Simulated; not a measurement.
A starting guess for SiS₂:

```xyz
3
Lattice="1.4447 0.8341 5.5938 -1.4447 0.8341 5.5938 0.0000 -1.6683 5.5938" Properties=species:S:1:pos:R:3 pbc="T T T"
Si     0.0000     0.0000     0.0000
S      0.0000     0.0000     4.1568
S      0.0000     0.0000     7.0315
```

### Question
What pressure and largest force component does plane-wave PAW PBE find here?

### Answer
39.8 GPa and 1.17 eV/Å.

### Question
Cell and atoms are relaxed under the start's symmetry. What changes?

### Answer
The volume grows by 54.5 % and the energy changes by -497 meV/atom; space group R3m. Structure at the end of this first relaxation, on a coarse k-mesh:
```xyz
3
Lattice="1.6224 0.9367 6.8522 -1.6224 0.9367 6.8522 0.0000 -1.8734 6.8522" Properties=species:S:1:pos:R:3 pbc="T T T"
Si     0.0000     0.0000     0.0003
S      0.0000     0.0000     5.3934
S      0.0000     0.0000     8.3114
```

A made-up cell: these elements were put on the sites of a structure type; neither database checked (COD, Materials Project) lists it. COD files the formula under space group No. 72, 122, so this cell is another polymorph or a model. Its standing as an ambient phase is unchecked. The PBE relaxation kept the symmetry of its start; whether a distortion lowers the energy is not shown. A crystal of weakly bound layers computed without a dispersion correction: the cell and the soft elastic constants depend strongly on that.

Potentials: the later of the program's two PAW sets.
